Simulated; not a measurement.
Input and command of a calculation (plane waves; scalar-relativistic PAW potentials unless the input names others):

```yaml
crystal:
  lattice:
    - [7.9995802169, 0.0, 0.4867799974]
    - [-3.9997901085, 7.0839588309, -0.2433899987]
    - [0.39581982, 0.0, 6.5489708618]
  atoms:
    - { symbol: Li, position: [0.6616980826, 0.3307284629, 0.2578929601] }
    - { symbol: Li, position: [0.3309696197, 0.6692715371, 0.7578929601] }
    - { symbol: Sr, position: [0.3420750996, 0.1732723414, 0.7471205946] }
    - { symbol: Sr, position: [0.8243935964, 0.158896593, 0.7459040202] }
    - { symbol: Sr, position: [0.8368193894, 0.6670749387, 0.7490824251] }
    - { symbol: Sr, position: [0.6654970034, 0.841103407, 0.2459040202] }
    - { symbol: Sr, position: [0.1688027582, 0.8267276586, 0.2471205946] }
    - { symbol: Sr, position: [0.1697444507, 0.3329250613, 0.2490824251] }
basis:
  ecutwfc: 420
kpoints:
  mp_grid: { grid: [6, 6, 6] }
hamiltonian:
  xc: pbe
scf:
  occupations: { method: fermi_dirac, width: 0.1 }
output:
  forces: true
  eigenvalues: true
  stress: true
```

```bash
dft run input.yaml --threads 1 --pin off --max-ram 2560MiB --backend cpu --events-out ev --progress --plain --runs-dir out
```

Abridged log:
```
Pseudopotentials: kind: paw
Pseudopotential: Li, paw, valence charge 3, recommended cutoff 420 eV (normal)
Pseudopotential: Sr, paw, valence charge 10, recommended cutoff 420 eV (normal)
Functional definition: PBE
Crystal: 8 atoms, lattice volume = 369.757 Å³
Basis set: ecut = 420 eV, 7209 PW (Γ), exchange–correlation on 108×120×90 points (8 copies of the dense FFT grid, shifted against one another)
Bands: 41, of which v1, the nominal top of the filled ones, is band 33 counted from 1 (32 counted from 0)
Symmetry: 2 space group operations
Space group: Cc (ITA 9), of the structure as read, at distance tolerance 7.2e-5 Å
k-points: 68 of 216 (time reversal used)
Initial density: superposition of atomic densities (neutral atoms: chi_scale 0, normalization atom), corrected by the library's trained network
Initial wavefunctions: pseudopotential atomic-orbital guess
Functional: x = pbe(κ = 0.804, μ = 0.21951497), c = pbe(β = 0.06672455)
SCF iter   1: F=—  HF=-21674.092927 eV  |F-HF|=—  |Δ(HF+E_count)|=         —  Δρ=9.95e-4  dr2=6.88e-3  ethr=1.77e-3  ⟨swp⟩=12.8  Hψ=16242  notcnv=0
SCF iter   2: F=—  HF=-21674.096452 eV  |F-HF|=—  |Δ(HF+E_count)|=   3.52e-3  Δρ=6.94e-4  dr2=5.30e-3  ethr=1.04e-5  ⟨swp⟩=3.3  Hψ=6543  notcnv=0
SCF iter   3: F=—  HF=-21674.096091 eV  |F-HF|=—  |Δ(HF+E_count)|=   3.60e-4  Δρ=2.46e-4  dr2=2.74e-4  ethr=8.03e-6  ⟨swp⟩=2.0  Hψ=3287  notcnv=0
SCF iter   4: F=—  HF=-21674.096071 eV  |F-HF|=—  |Δ(HF+E_count)|=   2.04e-5  Δρ=1.34e-4  dr2=1.35e-4  ethr=4.15e-7  ⟨swp⟩=2.5  Hψ=4636  notcnv=0
SCF iter   5: F=—  HF=-21674.096052 eV  |F-HF|=—  |Δ(HF+E_count)|=   1.93e-5  Δρ=4.70e-5  dr2=2.43e-5  ethr=2.05e-7  ⟨swp⟩=1.1  Hψ=2798  notcnv=0
SCF iter   6: F=—  HF=-21674.096233 eV  |F-HF|=—  |Δ(HF+E_count)|=   1.82e-4  Δρ=9.40e-6  dr2=9.05e-7  ethr=3.69e-8  ⟨swp⟩=2.0  Hψ=3175  notcnv=0
SCF iter   7: F=-21674.096233 eV  HF=-21674.096233 eV  |F-HF|=1.54e-8  |Δ(HF+E_count)|=   4.28e-9  Δρ=2.49e-6  dr2=4.27e-8  ethr=1.52e-10  ⟨swp⟩=6.9  Hψ=15771  notcnv=0
SCF 1 converged in 7 iterations: F = -21674.096233 eV  dr2 = 4.27e-8
SCF converged after 7 iterations
Free energy (F): -21674.096233 eV
Harris-Foulkes:  -21674.096233 eV  (|F-HF|=1.54e-8)
Internal energy: -21673.801134 eV  (E = F + TS)
E sigma→0 (E₀):  -21673.948684 eV
Entropy (-TS):   -0.295100 eV (-36.887 meV/atom)
Fermi energy:    4.542856 eV
--- Forces (eV/Å), atoms counted from 1 ---
  atom   1  Li     0.04310302     0.04136120    -0.06043161
  atom   2  Li     0.04310302    -0.04136120    -0.06043161
  atom   3  Sr     0.00132231    -0.08497783    -0.19613537
  atom   4  Sr    -0.04056695     0.11178823     0.25071957
  atom   5  Sr    -0.00385920    -0.18275844     0.00584581
  atom   6  Sr    -0.04056695    -0.11178823     0.25071957
  atom   7  Sr     0.00132231     0.08497783    -0.19613537
  atom   8  Sr    -0.00385920     0.18275844     0.00584581
--- Stress (GPa, compression-positive) ---
        0.340753       0.000000      -0.687675
        0.000000      -0.006738       0.000000
       -0.687675       0.000000       0.703747
  P = ⅓ Tr σ = 0.3459 GPa (3.459 kbar)
```

Apart from outputs and empty bands, the input differs from a reference run on usual settings in scf.occupations.method: "gaussian" → "fermi_dirac". The reference, at the same geometry (not necessarily relaxed), gave pressure 0.33 GPa, largest force 0.277 eV/Å, no gap on the mesh. This run converged in 7 SCF iterations (reference: 7) with an energy at zero smearing 0.22 meV/atom above the reference's, pressure 0.35 GPa, largest force 0.277 eV/Å, no gap on the mesh.

It took 34 s on 1 thread of AMD EPYC 9R45 96-Core Processor (Zen 5), with other jobs on the host, peak memory 0.97 GiB.